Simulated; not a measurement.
An input:

Input:
```yaml
crystal:
  lattice:
    - [0.0, 6.3935381222, 6.3935381222]
    - [6.3935381222, 0.0, 6.3935381222]
    - [6.3935381222, 6.3935381222, 0.0]
  atoms:
    - { symbol: Te, position: [0.0, 0.0, 0.0] }
    - { symbol: Te, position: [0.25, 0.25, 0.25] }
    - { symbol: Te, position: [0.125, 0.625, 0.625] }
    - { symbol: Te, position: [0.625, 0.625, 0.125] }
    - { symbol: Te, position: [0.625, 0.125, 0.625] }
    - { symbol: Te, position: [0.625, 0.625, 0.625] }
    - { symbol: Pd, position: [0.8855737394, 0.8855737394, 0.8855737394] }
    - { symbol: Pd, position: [0.9067212181, 0.3644262606, 0.3644262606] }
    - { symbol: Pd, position: [0.8855737394, 0.8855737394, 0.3432787819] }
    - { symbol: Pd, position: [0.3644262606, 0.9067212181, 0.3644262606] }
    - { symbol: Pd, position: [0.3432787819, 0.8855737394, 0.8855737394] }
    - { symbol: Pd, position: [0.3644262606, 0.3644262606, 0.3644262606] }
    - { symbol: Pd, position: [0.8855737394, 0.3432787819, 0.8855737394] }
    - { symbol: Pd, position: [0.3644262606, 0.3644262606, 0.9067212181] }
    - { symbol: Pd, position: [0.5, 0.5, 0.5] }
    - { symbol: Pd, position: [0.75, 0.75, 0.75] }
    - { symbol: Pd, position: [0.2628045194, 0.2628045194, 0.7371954806] }
    - { symbol: Pd, position: [0.5128045194, 0.5128045194, 0.9871954806] }
    - { symbol: Pd, position: [0.7371954806, 0.7371954806, 0.2628045194] }
    - { symbol: Pd, position: [0.9871954806, 0.9871954806, 0.5128045194] }
    - { symbol: Pd, position: [0.7371954806, 0.2628045194, 0.2628045194] }
    - { symbol: Pd, position: [0.9871954806, 0.5128045194, 0.5128045194] }
    - { symbol: Pd, position: [0.2628045194, 0.7371954806, 0.7371954806] }
    - { symbol: Pd, position: [0.5128045194, 0.9871954806, 0.9871954806] }
    - { symbol: Pd, position: [0.2628045194, 0.7371954806, 0.2628045194] }
    - { symbol: Pd, position: [0.5128045194, 0.9871954806, 0.5128045194] }
    - { symbol: Pd, position: [0.7371954806, 0.2628045194, 0.7371954806] }
    - { symbol: Pd, position: [0.9871954806, 0.5128045194, 0.9871954806] }
    - { symbol: Pd, position: [0.125, 0.125, 0.125] }
    - { symbol: Pd, position: [0.625, 0.125, 0.125] }
    - { symbol: Pd, position: [0.125, 0.125, 0.625] }
    - { symbol: Pd, position: [0.125, 0.625, 0.125] }
kpoints:
  mp_grid: { grid: [6, 6, 6] }
hamiltonian:
  xc: r2scan
  pseudopotentials: { kind: paw }
scf:
  occupations: { method: gaussian, width: 0.05 }
relax:
  f_tol: 0.01
  max_steps: 60
  cell: { stress_tol: 0.015 }
output: { eigenvalues: true }
```

**Question.** How many symmetry operations and irreducible k-points will the run report?

**Answer.** 48 operations, 16 of 216 k-points.

**Question.** With a cutoff of 500 eV, how many plane waves at Γ?

**Answer.** 13323.

It took roughly 22 core-minutes on shared server cores.

Space group Fd-3m. The workflow started from a Materials Project entry (that database holds measured and hypothetical structures alike); the Crystallography Open Database files this formula in space group No. 227, but the cells were not matched. Its standing as an ambient phase is unchecked. Symmetry was held in the r²SCAN relaxation; its stability against distortions is not shown here. No spin polarisation was allowed. Spin–orbit coupling is left out wherever it is not named.

Potentials: the later of the program's two PAW sets.

The program is a plane-wave DFT code.
